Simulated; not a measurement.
Bi:
```xyz
1
Lattice="3.0978 0.0000 0.0000 0.0000 3.0978 0.0000 0.0000 0.0000 26.0000" Properties=species:S:1:pos:R:3 pbc="T T F"
Bi     0.0000     0.0000    13.0000
```
Free-standing layer in the xy plane with vacuum along z and no interaction between images.

In-plane strain on the r²SCAN+D4-relaxed layer, atoms relaxed; r²SCAN+D4 (plane waves, PAW). Strained cells keep their symmetry and size, so buckling under compression is not allowed; words on stability below refer to the unstrained layer.

```tsv
strain x / y (%)	ΔE (meV/atom)	tension xx (N/m)	tension yy (N/m)	work function (eV)
-4 / -4	73.3	-3.42	-3.42	4.63
-2 / -2	17.0	-1.51	-1.51	4.69
-1 / 0	1.2	-0.42	-0.27	4.72
0 / 0	0.0	0.00	0.00	4.73
1 / 0	1.2	0.38	0.25	4.74
2 / 2	14.7	1.17	1.17	4.76
4 / 4	55.6	2.10	2.10	4.79
```

Space group P4/mmm (flat square-type). The layer was typed in or built on a layer type; whether it exists free-standing was not checked. It is flat by the symmetry kept. The cell was relaxed with r²SCAN+D4 under the symmetry of its start; its stability against distortions is not shown here. The pairwise dispersion correction was not fitted to metals. Spin–orbit coupling is left out wherever it is not named.

Potentials: the later of the program's two PAW sets.
